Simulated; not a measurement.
## NiAs-type AcAs

Computed with an electronic-structure code (plane waves, PAW, 600 eV cutoff): PBE, scalar-relativistic, no spin polarisation, Γ-centred 10×10×6 mesh, 0.05 eV Gaussian smearing. The datasets are the program's generated set soft_2.

```
Ac As
1.0
     4.47553    0.00000    0.00000
    -2.23777    3.87593    0.00000
     0.00000    0.00000    7.87090
Ac As
2 2
Direct
  0.00000 0.00000 0.00000
  0.00000 0.00000 0.50000
  0.33333 0.66667 0.25000
  0.66667 0.33333 0.75000
```

This is a trial structure made by placing the elements on a prototype's sites, so it needn't be the stable form.

The run above is the reference. The same cell was run again with other input settings; several of them aren't fit for production, so the rows show the settings' effect and aren't properties of the material.

```tsv
keys changed	outcome	ΔE (meV/atom)	P (GPa)	gap on the mesh (eV)	cell moment (μB)	largest force component (eV/Å)	SCF iterations	rough core-seconds	new warnings
none (reference)	converged	0.0	0.0	0.08	–	0.000	–	–	–
scf.occupations.method: "gaussian" → "fermi_dirac"; scf.occupations.width: 0.05 → 0.3	converged	18.1	-0.2	0.14	–	0.000	10	26	–
scf.algorithm: "direct_min"; hamiltonian.xc: "pbe" → "revpbe"; kpoints.mp_grid.grid: [10, 10, 6] → [3, 3, 2]	converged	–	1.0	0.09	–	0.000	7	10	–
basis.xc_grid: 4	converged	0.0	0.0	0.08	–	0.000	10	17	–
accuracy: "low"	converged	0.0	0.0	0.08	–	0.000	9	16	–
```

ΔE is the energy with the smearing extrapolated to zero. It is left out where the change alters the Hamiltonian or the spin treatment. The varied runs start from atomic densities (corrected by the program's trained start where that serves), with the default search for lower states unless a row changes it.

**Question.** What happens with these changes: hamiltonian.xc: "pbe" → "pbesol"; basis.ecutwfc: 600 → "29.4 Ry"?

**Answer.** outcome converged, P (GPa) -2.2, gap on the mesh (eV) 0.01, largest force component (eV/Å) 0.000, SCF iterations 8, rough core-seconds 9, new warnings cutoff below recommended.

**Question.** What happens with these changes: hamiltonian.hubbard: {"sites": [{"species": "Ac", "l": "f", "u_eff": 5.0}], "double_counting": "fll"}?

**Answer.** outcome converged, P (GPa) 2.2, gap on the mesh (eV) metal, largest force component (eV/Å) 0.000, SCF iterations 10, rough core-seconds 21, new warnings filled band counts differ across k points.

1 further run (cut off, refused for memory, with changed atoms or starts, or in doubt) is left out.

Of the reference: Spin–orbit coupling, which matters for such heavy elements, is left out.

Hardware used for the timed runs behind this: 2 threads of Intel Xeon 6975P-C (Granite Rapids). The hosts were shared with other jobs. The program was a development build.
